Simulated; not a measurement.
The relaxed structure here is a generated cell of Si2Ni: the first start was made by placing the elements on the sites of a structure type, and the end was not matched to a known phase here, so it may be hypothetical. Known forms of Si2Ni include space group No. 225.

The end point of a relaxation of Si2Ni. Space group Pbcm (No. 57). Computed with PBE (plane waves to 420 eV, PAW, scalar-relativistic).

```xyz
12
Lattice="5.9980 0.0000 0.0000 0.0000 5.5834 0.0000 0.0000 0.0000 4.6628" Properties=species:S:1:pos:R:3 pbc="T T T"
Si     5.4964     4.1876     0.0000
Si     0.5016     1.3959     2.3314
Si     5.4964     4.1876     2.3314
Si     0.5016     1.3959     0.0000
Si     3.7051     2.6309     1.1657
Si     3.7051     0.1608     3.4971
Si     2.2929     5.4226     1.1657
Si     2.2929     2.9525     3.4971
Ni     1.4640     3.2464     1.1657
Ni     1.4640     5.1288     3.4971
Ni     4.5340     0.4546     1.1657
Ni     4.5340     2.3371     3.4971
```

```json
{
 "volume_per_atom": "13.01 Å³",
 "band_gap": "zero (metallic)",
 "Density of states at the Fermi level": "about 0.26 states/eV/atom (0.05 eV Fermi–Dirac broadening, 8×9×10 k-mesh)",
 "shortest_distances": "Ni–Si 2.32 Å; Si–Si 2.33 Å; Ni–Ni 3.00 Å",
 "k-mesh": "8×9×10"
}
```

Band energies at high-symmetry points (eV from the Fermi level; labels of this space group; no spin-orbit coupling), from −5 eV up to 2.9 eV:

| point | energies |
|---|---|
| Γ | -4.93 -4.79 -4.73 -4.17 -3.95 -3.86 -3.68 -3.61 -3.50 -3.43 -3.27 -3.16 -3.06 -2.94 -2.74 -2.61 -2.59 -2.58 -2.55 -2.52 -2.23 -1.57 -1.23 -0.96 -0.16 0.44 0.45 0.64 1.75 1.82 1.91 2.11 2.46 2.47 |
| X | -4.87 -4.30 -4.02 -3.92 -3.82 -3.59 -3.55 -3.39 -3.05 -2.99 -2.94 -2.86 -2.74 -2.74 -2.72 -2.70 -2.54 -2.51 -2.15 -1.98 -1.15 -0.29 -0.03 -0.02 0.05 0.17 0.27 0.72 0.74 1.44 1.84 2.22 |
| S | -4.93 -4.93 -4.85 -4.85 -4.23 -4.23 -3.49 -3.49 -3.48 -3.48 -3.29 -3.29 -2.93 -2.93 -2.65 -2.65 -2.50 -2.50 -2.32 -2.32 -2.25 -2.25 -1.05 -1.05 -0.99 -0.99 -0.71 -0.71 1.20 1.20 |
| Y | -4.65 -4.65 -4.15 -4.15 -3.53 -3.53 -3.49 -3.49 -2.87 -2.87 -2.82 -2.82 -2.80 -2.80 -2.75 -2.75 -2.17 -2.17 -1.96 -1.96 -1.40 -1.40 -0.48 -0.48 0.40 0.40 0.92 0.92 1.58 1.58 2.32 2.32 |
| Z | -4.43 -4.43 -3.78 -3.78 -3.67 -3.67 -3.64 -3.64 -3.21 -3.21 -3.03 -3.03 -2.78 -2.78 -2.68 -2.68 -2.39 -2.39 -2.37 -2.37 -1.80 -1.80 -1.06 -1.06 0.38 0.38 1.97 1.97 |
| U | -4.15 -4.15 -3.94 -3.94 -3.43 -3.43 -3.32 -3.32 -3.09 -3.09 -3.06 -3.06 -2.89 -2.89 -2.55 -2.55 -2.43 -2.43 -2.20 -2.20 -1.25 -1.25 -1.19 -1.19 1.66 1.66 2.22 2.22 2.50 2.50 2.61 2.61 |
| R | -4.67 -4.67 -4.67 -4.67 -3.97 -3.97 -3.97 -3.97 -3.37 -3.37 -3.37 -3.37 -2.97 -2.97 -2.97 -2.97 -2.78 -2.78 -2.78 -2.78 -1.83 -1.83 -1.83 -1.83 -0.38 -0.38 -0.38 -0.38 0.64 0.64 0.64 0.64 2.30 2.30 2.30 2.30 |
| T | -3.87 -3.87 -3.87 -3.87 -3.32 -3.32 -3.32 -3.32 -3.12 -3.12 -3.12 -3.12 -2.76 -2.76 -2.76 -2.76 -2.45 -2.45 -2.45 -2.45 -0.29 -0.29 -0.29 -0.29 2.34 2.34 2.34 2.34 2.68 2.68 2.68 2.68 |

No spin polarisation in the result. A magnetic state may lie lower.

The run could not lose the symmetry of its start: the end is stationary, and may be a saddle point rather than a minimum.

It was reached from a disturbed copy of a P4/nmm (No. 129) cell, against which it lies -0.12 eV/atom.
